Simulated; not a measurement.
Relaxation of a relaxed ScAu cell, doubled along one cell vector, shaken by Gaussian noise of σ = 0.08 Å a coordinate; 4 atoms in the cell, which starts as P1 (No. 1), aP4; a = 3.355 Å, b = 3.357 Å, c = 6.710 Å, α = β = γ = 90.00°. Method: PBEsol (plane waves to 420 eV, PAW, scalar-relativistic). Γ-centred k-mesh 5×10×10 on the run's cell (coarser than for final values), Fermi–Dirac smearing 0.05 eV. This is the first round of the run.

The optimiser's lines from the output (shortened; P is positive under compression):

```
relax step   1: F+E_penalty+E_count = -30240.15738220 eV  Δ(F+E_penalty+E_count) = +0.000e0 eV  max|allowed force component| = 9.748e-1 eV/Å  Δτ_max = 0.0000 Å  P = +0.841 GPa  Ω = 75.574 Å³  (7 SCF iters, dr2 threshold 1.00e-7 eV, accepted)
relax step   2: F+E_penalty+E_count = -30240.15777381 eV  Δ(F+E_penalty+E_count) = -3.916e-4 eV  max|allowed force component| = 9.551e-1 eV/Å  Δτ_max = 0.1956 Å  P = +0.261 GPa  Ω = 75.841 Å³  (7 SCF iters, dr2 threshold 4.00e-7 eV, accepted)
relax step   3: F+E_penalty+E_count = -30240.23966686 eV  Δ(F+E_penalty+E_count) = -8.189e-2 eV  max|allowed force component| = 1.331e-2 eV/Å  Δτ_max = 0.0947 Å  P = -0.566 GPa  Ω = 76.062 Å³  (6 SCF iters, dr2 threshold 4.00e-7 eV, accepted)
relax step   4: F+E_penalty+E_count = -30240.24040689 eV  Δ(F+E_penalty+E_count) = -7.400e-4 eV  max|allowed force component| = 9.363e-4 eV/Å  Δτ_max = 0.0036 Å  P = +0.204 GPa  Ω = 75.555 Å³  (6 SCF iters, dr2 threshold 4.00e-7 eV, accepted)
relax step   5: F+E_penalty+E_count = -30240.24046673 eV  Δ(F+E_penalty+E_count) = -5.984e-5 eV  max|allowed force component| = 4.202e-4 eV/Å  Δτ_max = 0.0003 Å  P = +0.003 GPa  Ω = 75.686 Å³  (6 SCF iters, dr2 threshold 1.08e-7 eV, accepted)
relax step   6: F+E_penalty+E_count = -30240.24049404 eV  Δ(F+E_penalty+E_count) = -2.731e-5 eV  max|allowed force component| = 4.199e-4 eV/Å  Δτ_max = 0.0000 Å  P = +0.003 GPa  Ω = 75.686 Å³  stress off target by 5.51e-3 GPa  SCF on the basis re-selected at this cell (its energy is not comparable with the rows above)  (8 SCF iters)
```

From the first to the last row the energy changes by -0.02 eV/atom and the volume by +0.1 %. The last row is marked as not comparable with the walk above it, whose basis was carried along; it does compare with step 1, since both stand on a basis selected at the nominal cutoff for their own cell.

Later rounds, restarted from the end of this one on a renewed k-mesh, logged 4 more steps and released under 0.01 eV/atom more. The final structure after all rounds: Pm-3m (No. 221), cP2, CsCl type; a = 3.356 Å, b = 3.356 Å, c = 3.356 Å, α = 90.00°, β = 90.00°, γ = 90.00°. No spin polarisation in the result.
